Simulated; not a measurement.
Cs3AsI6 in 6 trial structures

Cs3AsI6 was placed in 6 structures, taken from a database of computed structures, borrowed from other compounds or built from prototypes, and relaxed with PBEsol and then r2SCAN+rVV10 in a PAW code, symmetry kept. Energies are static, from a final single point; gaps are the least over its mesh and special points. Computed values for non-magnetic cells; some structures come from databases, others from prototypes and may be hypothetical.

```
                         start  ends in  volume (Å³/atom)  energy, r2SCAN+rVV10 (meV/atom)  gap, r2SCAN+rVV10 (eV)  shaken (PBEsol)
        Na3YCl6 type (No. 148)      R-3             48.87                                0                    2.76       not tested
        Na3AlF6 type (No. 148)      R-3             48.86                                0                    2.76       not tested
          Sm3AuO6 type (No. 2)      P-1             52.16                              157                   metal       not tested
database cell Fm-3m (10 atoms)    Fm-3m             50.78                               36                    2.69       not tested
         Cs3YF6 type (No. 139)   I4/mmm             55.84                               89                    1.61       not tested
         Li3ErBr6 type (No. 5)       C2             54.96                               52                    2.89       not tested
```
Energies count from the lowest cell; the last column tells what a randomly displaced small cell does when relaxed without symmetry, which tests only the distortions that fit it.

Of the symmetric cells the lowest is the one started from Na3AlF6 type (No. 148), which ends in R-3 (No. 148), 36 meV an atom below the next (database cell Fm-3m (10 atoms)). Other structures, not tried here, could lie lower.

The start from Na3YCl6 type (No. 148) relaxes into the same structure as Na3AlF6 type (No. 148).

The cells in order of energy (the first three):
- Na3AlF6 type (No. 148): R-3, 48.86 Å³ an atom. Cs has 6 I at 3.65 Å; Cs has 6 I at 3.85–3.99 Å; As has 6 I at 2.87 Å; I has 1 As at 2.87 Å and 3 Cs at 3.65–3.99 Å.
- database cell Fm-3m (10 atoms): Fm-3m, 50.78 Å³ an atom. Around Cs lie 12 I at 4.49 Å; around Cs lie 6 I at 3.49 Å; around As lie 6 I at 2.84 Å; around I lie 1 As at 2.84 Å and 5 Cs at 3.49–4.49 Å.
- Li3ErBr6 type (No. 5): C2, 54.96 Å³ an atom. Around Cs lie 6 I at 3.75–3.83 Å; around Cs lie 6 I at 3.77–3.83 Å; around Cs lie 6 I at 3.77–3.81 Å; around As lie 6 I at 2.87–2.93 Å; around I lie 1 As at 2.93 Å and 3 Cs at 3.77–3.83 Å; around I lie 1 As at 2.87 Å and 3 Cs at 3.78–3.82 Å; around I lie 1 As at 2.89 Å and 3 Cs at 3.75–3.83 Å.

The lowest symmetric cell:
```
CELL_PARAMETERS angstrom
4.65125 2.68540 6.52002
-4.65125 2.68540 6.52002
0.00000 -5.37080 6.52002
ATOMIC_POSITIONS crystal
Cs 0.00000 0.00000 0.00000
Cs 0.74879 0.74879 0.74879
Cs 0.25121 0.25121 0.25121
As 0.50000 0.50000 0.50000
I 0.68938 0.18951 0.36894
I 0.63106 0.31062 0.81049
I 0.81049 0.63106 0.31062
I 0.18951 0.36894 0.68938
I 0.36894 0.68938 0.18951
I 0.31062 0.81049 0.63106
```

No spin-orbit coupling is included; it can move band edges with weight on the heavy atoms by tenths of an eV.

Wall time of the runs with 10 atoms in the input, where recorded: r2SCAN+rVV10 single point (6 runs), 25 s to 2 min each; PBEsol relaxation (5 runs), 29 s to 4.7 min each; r2SCAN+rVV10 relaxation (6 runs), 68 s to 5.2 min each. They ran on 4 threads of various Arm Neoverse and Intel Xeon processors. Launch command: `dft run input.yaml --threads 4 --pin off --max-ram 4608MiB --backend cpu --events-out ev --progress --plain --runs-dir out`. Each time covers all that its run computed. The hosts were shared with other jobs. The program was a development build.
